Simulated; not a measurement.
LiNbO3 in space group R3c (No. 161; Li on 6a, Nb on 6a, O on 18b) at seven volumes, PBEsol in a plane-wave PAW code, shape and atoms relaxed at each. One row is withheld.

```csv
V (Å³/atom),P (GPa),gap on the k-mesh (eV)
9.575,?,?
9.890,8.11,3.61
10.206,3.70,3.57
10.521,-0.01,3.52
10.837,-3.07,3.47
11.153,-5.47,3.44
11.468,-7.20,3.41
```

Question: Fit the shown pressures and predict the withheld one.

Answer: P = (3/2)B₀(x^(7/2) − x^(5/2))[1 + (3/4)(B′ − 4)(x − 1)] with x = (V₀/V)^(2/3). Least squares on the six rows gives V₀ = 10.516 Å³/atom, B₀ = 110 GPa, B′ = 6.19. At V = 9.575, x = 1.0645 and P = 13.76 GPa. The run itself gave 13.24 GPa.

Question: Do the same for the gap.

Answer: A parabola in y = ln(V/V₀) gives E_g = 3.52 + (-1.4)y + (2)y² eV; at y = -0.0937 that is 3.67 eV. The run gave 3.64 eV.

Symmetry was held in the PBEsol relaxation. No spin polarisation was allowed. Spin–orbit coupling is left out wherever it is not named.

Potentials: the earlier of the program's two PAW sets. The files were generated under PBE; for other functionals the program regenerates the frozen cores, and for LDA and PBEsol the local potential too.
